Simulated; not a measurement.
Fixed-spin-moment curve of CrAuS₂ (R3m)

The geometry is a structure as deposited in COD, held fixed and not relaxed.

Functional, mesh and filling: PBE, 10×10×10 k mesh, Fermi–Dirac smearing of 0.1 eV. PAW means the program on its default frozen-core files; LAPW is all-electron LAPW. Site moments are integrated in spheres about the atoms, whose radii differ between the methods.

The first input and its command:

```yaml
crystal:
  lattice:
    - [1.74115, 1.0052534212, 7.1543333333]
    - [-1.74115, 1.0052534212, 7.1543333333]
    - [0.0, -2.0105068424, 7.1543333333]
  atoms:
    - { symbol: Cr, position: [0.3332666667, 0.3332666667, 0.3332666667], spin: 3.0 }
    - { symbol: S, position: [0.9403, 0.9403, 0.9403] }
    - { symbol: S, position: [0.7253, 0.7253, 0.7253] }
    - { symbol: Au, position: [0.8327, 0.8327, 0.8327] }
magnetization:
  spin_polarized: true
kpoints:
  mp_grid: { grid: [10, 10, 10] }
scf:
  occupations: { method: fermi_dirac, width: 0.1 }
  lower_state_search: "off"
hamiltonian:
  xc: pbe
  pseudopotentials: { kind: paw }
output:
  forces: true
  stress: true
  eigenvalues: true
  populations: true
  dos: { projected: true, de: 0.1, e_range: [-8, 5] }
  write_density: true
  write_potential: true
  elf: true
  volumetric_format: npy
```

Command: `dft run input.yaml --threads 2 --pin off --max-ram 6144MiB --backend cpu --events-out ev --progress --plain --runs-dir out`

The input for «total moment held at 2.69 μB» by PAW differs from it in these lines, output keys apart:

```diff
-    - { symbol: Cr, position: [0.3332666667, 0.3332666667, 0.3332666667], spin: 3.0 }
+    - { symbol: Cr, position: [0.3332666667, 0.3332666667, 0.3332666667], spin: 2.69 }
+  initial_magnetization: 2.69
+  spin_locking: { lock_magnetization: hard }
```

The input for «total moment held at 1.2 μB» by LAPW differs from it in these lines, output keys apart:

```diff
-    - { symbol: Cr, position: [0.3332666667, 0.3332666667, 0.3332666667], spin: 3.0 }
+    - { symbol: Cr, position: [0.3332666667, 0.3332666667, 0.3332666667], spin: 1.2 }
+  initial_magnetization: 1.2
+  spin_locking: { lock_magnetization: hard }
-  pseudopotentials: { kind: paw }
+  pseudopotentials: { kind: all_electron, lapw: { basis_error: 0.001 } }
```

The total moment M of the cell is held by giving each spin its own Fermi level. Half their difference over μB is the field that would hold M, so μB·B = dF/dM. Energies count from each method's free run. The held moment starts on the atoms that carry the free run's moments.

The free PAW run: Site moments (μB): Cr1 2.60, S2 -0.03, S3 -0.03, Au4 0.00. Cell moment 2.99 μB.

```tsv
M (μB/cell)	ΔF PAW (meV/cell)	ΔF LAPW (meV/cell)	B, PAW (T)	largest site moment, PAW (μB)	pressure, PAW (GPa)
0.00	+969.8	–	–	0.00	?
1.20	+685.4	+683.0	-1893	1.10	-1.4
1.79	+473.5	–	-7794	1.81	-1.6
2.39	?	–	-7522	2.26	0.2
2.69	+79.5	–	-6336	2.45	1.2
3.44	+381.6	+384.4	+18764	2.74	3.4
3.89	+928.0	+933.0	+22937	2.86	4.7
```

Give the missing entry: row "0.00", column "pressure, PAW (GPa)".

-3.7.

What belongs in the row "2.39", column "ΔF PAW (meV/cell)"?

+201.4.

Against an unpolarised PAW run, spin polarisation gains 242.4 meV per atom; the pressure goes from -3.7 to 2.2 GPa, the usual magnetovolume effect: the magnetic state wants the larger volume.

Separate runs put a uniform field on the spins (g = 2):

```csv
field (T),M PAW (μB/cell),M LAPW (μB/cell)
200,2.990,–
1000,2.994,2.994
3000,3.000,3.000
```

The rows needn't lie on one branch: at M = 0 the run is unmagnetised, so slopes across such rows needn't follow B.

The runs typed with the search for lower states off end where their start leads. Spin–orbit coupling is left out although heavy atoms are present. None of this fixes the real material's magnetic order: only patterns that fit the cell were computed, without spin fluctuations and on one mesh and smearing, with a functional that can overstate moments. Left out because it may lie on a higher state: PAW, total moment held at 0.6 μB. Left out because it didn't converge or finish: AE-PAW, total moment held at 1.2 μB.

Time and hardware: 18 timed runs behind this (inputs of 4 atoms) took 15 s to 28 min of wall time each (median 44 s), on 2 threads of Arm Neoverse V2. The hosts were shared, so the times are rough. The program was a development build.
